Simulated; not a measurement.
Ce (fcc (Cu type), Fm-3m) is relaxed in a non-magnetic state with r²SCAN+D4 (plane waves, PAW). What lattice parameters of the conventional cell result?

a = 4.639 Å.

Its a lies far below the tabulated 5.16 Å, which belongs to γ-cerium with its local 4f moments. The non-magnetic state compares rather with the denser α-cerium.

Symmetry was held in the r²SCAN+D4 relaxation. The workflow began spin-polarised and lost its moments. The volume lies over 15 % below that of the usual cell of this phase: without moments the 4f electron takes part in bonding and the cell collapses. A magnetic state with a larger cell may lie lower in energy with this functional; it was not compared. The 4f shell is in the valence. No Hubbard U is applied. The pairwise dispersion correction was not fitted to metals. Scalar-relativistic: spin–orbit coupling is off unless named, which matters more the heavier the elements.

Potentials: the earlier of the program's two PAW sets. The files were generated under PBE; for other functionals the program regenerates the frozen cores, and for LDA and PBEsol the local potential too.
